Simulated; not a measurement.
SrFeO₃ (cubic perovskite, space group No. 221) under volume change, PBE (plane waves, PAW), scaled uniformly.

| V (Å³/atom) | E − E(relaxed) (meV/atom) | P (GPa) |
|---|---|---|
| 10.326 | 52.0 | 18.17 |
| 10.666 | … | … |
| 11.007 | 5.0 | 4.83 |
| 11.347 | 0.0 | -0.01 |
| 11.687 | … | … |
| 12.028 | 17.4 | -7.94 |
| 12.368 | 37.7 | -11.02 |

**Question.** Fill in the missing entries.

**Answer.** 
- 11.687, E − E(relaxed) (meV/atom): 4.4
- 11.687, P (GPa): -4.16
- 10.666, E − E(relaxed) (meV/atom): 21.3
- 10.666, P (GPa): 10.85

**Question.** What does a third-order Birch–Murnaghan fit give for V₀, B₀ and B′?

**Answer.** V₀ = 11.34 Å³/atom, B₀ = 155 GPa, B′ = 4.7.

Space group Pm-3m (cubic perovskite). The first step of the workflow began from a Materials Project structure, measured or hypothetical; the Crystallography Open Database copy checked does not list it. Its standing as an ambient phase is unchecked. The cell was relaxed with PBE under the symmetry of its start; its stability against distortions is not shown here. The final state is ferromagnetic, chosen from 4 collinear starts compared on coarse meshes (ties went to the first, and starts can fall back to one state), not a proven ground state. No Hubbard U is applied.

Potentials: the later of the program's two PAW sets.
